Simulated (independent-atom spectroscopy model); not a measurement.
X-ray reflectivity of Ru / InP

Model calculation of the specular X-ray reflectivity by Parratt recursion with Névot-Croce roughness and Henke factors; no beam divergence or background; θ is the grazing angle of incidence, not 2θ. Photon energy 8047.8 eV; layers from the top.

```
layer  density (g/cm³)  thickness (nm)  roughness of its top (nm)
   Ru            11.89            5.21                       0.95
  InP             4.81       substrate                       0.84
```

```
θ (°)  log₁₀ R
  0.1    -0.02
 0.15    -0.03
  0.2    -0.04
 0.25    -0.05
  0.3    -0.10
 0.35    -0.22
  0.4    -0.34
 0.45    -0.48
  0.5    -0.65
 0.55    -0.84
  0.6    -1.06
 0.65    -1.31
  0.7    -1.58
 0.75    -1.90
  0.8    -2.26
 0.85    -2.70
  0.9    -3.25
 0.95    -3.92
    1    -3.98
 1.05    -3.69
  1.1    -3.53
 1.15    -3.48
  1.2    -3.50
 1.25    -3.57
  1.3    -3.68
 1.35    -3.82
  1.4    -4.00
 1.45    -4.22
  1.5    -4.47
 1.55    -4.78
  1.6    -5.15
 1.65    -5.62
  1.7    -6.32
 1.75    -7.87
  1.8    -6.88
 1.85    -6.43
  1.9    -6.26
 1.95    -6.22
    2    -6.26
 2.05    -6.34
```

The reflectivity stays below one half from 0.4° on. Away from its ends the grid shows 2 minima deeper than 0.02 in log₁₀ R, and log₁₀ R is -6.3 at 2.05°.
